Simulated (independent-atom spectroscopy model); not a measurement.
Calculated for a thin film: kinematic factor at the mean atomic weight, Rutherford cross section in the laboratory frame with L'Ecuyer screening, area = atoms × cross section. Energy loss, isotope splitting and nuclear resonances are left out, resolution is ideal, and atoms about as light as the ion give no peak. Conditions: 3 MeV ⁷Li ions, scattering angle 120°.

Q: Which composition gives this spectrum?

| energy (keV) | relative intensity |
| --- | --- |
| 722 | 2.1 |
| 1642 | 11.5 |
| 2578 | 100.0 |
| 2624 | 42.0 |

In this model the signal per atom, relative to the largest, is 0.0124 for the peak at 722, 0.0683 for the peak at 1642, 0.794 for the peak at 2578, 1.00 for the peak at 2624.

A. La₂GdCl₂O₆
B. LaGd₃Cl₄O₄
C. LaGdCl₂O₂
D. La₃GdCl₄O₄

A: D. Assignments: 722 O, 1642 Cl, 2578 La, 2624 Gd. Intensity over signal per atom gives O 2.1/0.0124 ≈ 170, Cl 11.5/0.0683 ≈ 170, La 100.0/0.794 ≈ 130, Gd 42.0/1.00 ≈ 42, in the ratio 4 : 4 : 3 : 1.
